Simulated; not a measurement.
EuZn₂Ga₂ in space group I4/mmm (No. 139; Eu on 2a, Zn on 4e, Ga on 4d), DFT-r²SCAN with PAW potentials, all energies at zero smearing, with the estimated change up to a 700 eV cutoff added, with one set of potentials and settings (totals compare only within such a set). Cell of 5 atoms (1 Eu, 2 Zn, 2 Ga): -23014.286 eV.

```csv
element,reference phase,E (eV/atom)
Eu,"P6_3/mmc, 2 atoms in the cell, spin-polarised",-8780.2119
Zn,"P6_3/mmc, 2 atoms in the cell",-3325.6729
Ga,"Cmce, 4 atoms in the cell",-3790.2689
```

Formation energy per atom, worked out: (-23014.286 − 1×(-8780.2119) − 2×(-3325.6729) − 2×(-3790.2689))/5 = -0.438 eV/atom (-42 kJ per mol of atoms), at 0 K, without zero-point energy or fitted corrections.

The first step of the workflow began from a Materials Project structure, measured or hypothetical; the Crystallography Open Database copy checked does not list it. Its standing as an ambient phase is unchecked. The r²SCAN relaxation kept the symmetry of its start; whether a distortion lowers the energy is not shown. The final state is ferromagnetic, the only order run, not a proven ground state. The cell computed holds one magnetic atom, so no antiferromagnetic order was within reach. Caveat: open 4f shells can settle in a state that is not the lowest. Other orbital occupations within this spin state were not tried. No Hubbard U is applied. The references are the lowest solids computed at this level, not always the standard phases. Spin–orbit coupling is left out wherever it is not named.

Potentials: the later of the program's two PAW sets.
